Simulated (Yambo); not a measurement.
Yambo run on Rb₂Te (anti-fluorite, space group Fm-3m, No. 225). The wavefunctions are PBE (stringent potentials; Quantum ESPRESSO, PseudoDojo norm-conserving, 107 Ry, without SOC) ones on a 2×2×2 mesh (21 occupied bands); a = 5.9607 Å, b = 5.9607 Å, c = 5.9607 Å, α = 60.00°, β = 60.00°, γ = 60.00°.

Yambo input:

```
rim_cut
gw0
dyson
el_el_corr
HF_and_locXC
ppa
em1d
RandQpts= 1000000
RandGvec= 1 Ry
EXXRLvcs= 106.6 Ry
VXCRLvcs= 426.4 Ry
Chimod= "HARTREE"
% BndsRnXp
 5 | 672 |
%
NGsBlkXp= 15 Ry
% LongDrXp
 1.0 | 1.0 | 1.0 |
%
PPAPntXp= 27.2114 eV
% GbndRnge
 1 | 346 |
%
GTermKind= "BG"
DysSolver= "n"
ExtendOut
% QPkrange
 1 | 1 | 21 | 22 |
 3 | 3 | 21 | 21 |
%
```

k points by index: 1 = Γ, 3 = X.

Resulting energies as the program prints them:

```
#    K-point    Band    Eo [eV]    E [eV]    E-Eo [eV]    Vxc [eV]    Vnlxc [eV]    Sc|Eo [eV]    Sc|E [eV]    dSc/dw|Eo [eV]    Re(Z)    Im(Z)
#
    1    21    -0.241744    -1.634762    -1.393017    -10.93591    -13.48408    0.817728    1.155159    -6.590817    0.805015    -0.001632
    1    22    1.988249    2.079352    0.091103    -6.065545    -2.904284    -3.053356    -3.070158    -5.011006    0.844485    -0.001390
    3    21    0.000000    -1.402688    -1.402688    -11.43597    -13.98694    0.808153    1.148290    -6.597880    0.804847    -0.001599
```
(The two width columns are left out.) Convergence of these settings isn't established.

Geometry relaxed with PBEsol.

The structure is a Materials Project entry; no match was found in the copy of COD used, and its stability was not checked.
